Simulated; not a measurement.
BaHI:
```yaml
crystal:
  lattice:
    - [4.74042, 0.00000, 0.00000]
    - [0.00000, 4.74042, 0.00000]
    - [0.00000, 0.00000, 7.81913]
  atoms:
    - { symbol: Ba, position: [0.50000, 0.00000, 0.82800] }
    - { symbol: Ba, position: [0.00000, 0.50000, 0.17200] }
    - { symbol: H, position: [0.50000, 0.50000, 0.00000] }
    - { symbol: H, position: [0.00000, 0.00000, 0.00000] }
    - { symbol: I, position: [0.00000, 0.50000, 0.66045] }
    - { symbol: I, position: [0.50000, 0.00000, 0.33955] }
```

Relaxed with r²SCAN.

Problem. Give charges and volumes of the independent atoms from Bader basins, r²SCAN (plane waves, PAW).

Solution. 

```
atom  Bader charge (e)  Bader volume (Å³)
----  ----------------  -----------------
Ba1              +1.48               27.6
H3               -0.72               12.8
I5               -0.76               47.4
```

Space group P4/nmm. The first step of the workflow began from a Materials Project structure, measured or hypothetical; the Crystallography Open Database files this formula in space group No. 129, but the cells were not matched. Its standing as an ambient phase is unchecked. The cell was relaxed with r²SCAN under the symmetry of its start; of distortions, only those at the zone centre were tested. Scalar-relativistic: spin–orbit coupling is off unless named, which matters more the heavier the elements.

Potentials: the later of the program's two PAW sets.
